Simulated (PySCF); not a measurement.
## Data sheet of C2H7S+ (SMILES C[SH+]C)

**Molecular properties.** Highest occupied level: -13.77 eV (PBE/def2-TZVPD, PySCF) [1]. Highest occupied level: -14.03 eV (r2SCAN/def2-TZVPD, PySCF) [1]. Mean static polarisability: 43.2 bohr³ (PBE/def2-TZVPD, PySCF) [1]. Mean static polarisability: 42.5 bohr³ (r2SCAN/def2-TZVPD, PySCF) [1]. Orbital gap: 7.06 eV (PBE/def2-TZVPD, PySCF) [1]. Orbital gap: 7.67 eV (r2SCAN/def2-TZVPD, PySCF) [1].

[1] gas phase, geometry B3LYP-D3(BJ)/def2-SVP.

Read each number with its level of theory.
